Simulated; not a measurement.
PW:
```
PW
1.0
    2.98590     0.00000     0.00000
    0.00000     2.98590     0.00000
    0.00000     0.00000     2.98590
W P
1 1
Direct
  0.00000   0.00000   0.00000
  0.50000   0.50000   0.50000
```

Relaxed with PBEsol. Special points in fractions of this cell's reciprocal vectors: Γ (0.000, 0.000, 0.000); X (0.000, 0.500, 0.000); M (0.500, 0.500, 0.000); R (0.500, 0.500, 0.500).

Question: List the band energies nearest the Fermi level at these points for PBEsol with spin–orbit coupling (plane waves, PAW).

Answer: In eV from the Fermi level; about four levels below and three above (degenerate sets whole), none deeper than 8.9 eV; points with the same levels are listed once.

```
k                                below                          above
-  -----------------------------------  -----------------------------
Γ  -4.36 -4.36 -4.36 -4.36 -0.35 -0.35            0.23 0.23 0.23 0.23
X              -3.13 -3.13 -2.85 -2.85            2.32 2.32 3.80 3.80
M              -0.96 -0.96 -0.72 -0.72            2.04 2.04 2.92 2.92
R  -7.68 -7.68 -7.68 -7.68 -7.58 -7.58  1.65 1.65 3.56 3.56 3.56 3.56
```

Space group Pm-3m (CsCl type). The cell is a constructed one: a structure type filled with these elements; neither database checked (COD, Materials Project) lists it. COD files the formula under space group No. 62. Whether it is the stable phase at ambient conditions was not checked. The cell was relaxed with PBEsol under the symmetry of its start; whether a distortion lowers the energy is not shown. The run is not spin-polarised.

Potentials: the earlier of the program's two PAW sets. The files were generated under PBE; for other functionals the program regenerates the frozen cores, and for LDA and PBEsol the local potential too.
